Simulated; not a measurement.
**How far is this TaAl4 from the hull?**

Level of theory: DFT PBE, scalar-relativistic, plane waves, PAW. All cells share a 420 eV cutoff and Γ-centred k meshes spaced at most about 0.3 Å⁻¹ (about 0.25 or finer for metals, 2π included). No spin polarisation.

Formation energies are uncorrected and refer to the elements' standard structures at the same level.

Temperature and zero-point effects are left out. Spin–orbit coupling, which can matter for Ta, is left out.

The competitors are the elements and 3 reference phases of this chemical system (from databases or known types: Ta2Al, Ta5Al3, TaAl3), relaxed at the same level; other known phases may be missing.

The candidate was reached from: In4Pb type (C2/m), changed on relaxing.

```cif
data_structure
_symmetry_space_group_name_H-M 'R-3m:H'
_symmetry_Int_Tables_number 166
_cell_length_a 2.9626
_cell_length_b 2.9626
_cell_length_c 33.5124
_cell_angle_alpha 90.000
_cell_angle_beta 90.000
_cell_angle_gamma 120.000
_cell_volume 254.73
loop_
_atom_site_label
_atom_site_type_symbol
_atom_site_symmetry_multiplicity
_atom_site_Wyckoff_symbol
_atom_site_fract_x
_atom_site_fract_y
_atom_site_fract_z
_atom_site_occupancy
Ta1 Ta 3 a 0.00000 0.00000 0.00000 1
Al1 Al 6 c 0.33333 0.66667 0.26610 1
Al2 Al 6 c 0.00000 0.00000 0.19909 1
```

**Question.** Is it stable, and against what?

**Answer.** Not stable. Its formation energy is -0.038 eV/atom. The lowest competing mixture at this composition is this:

| phase | space group | source | share of atoms | ΔE_f (eV/atom) |
| --- | --- | --- | --- | --- |
| Al | - | element | 0.2000 | 0.000 |
| TaAl3 | I4/mmm (No. 139) | COD | 0.8000 | -0.314 |

The mixture lies at -0.251 eV/atom, and the candidate lies 0.21 eV/atom above it. The candidate matches no cell in the subsets of the Crystallography Open Database and the Materials Project at hand. The margin is far too high for a likely synthesis.
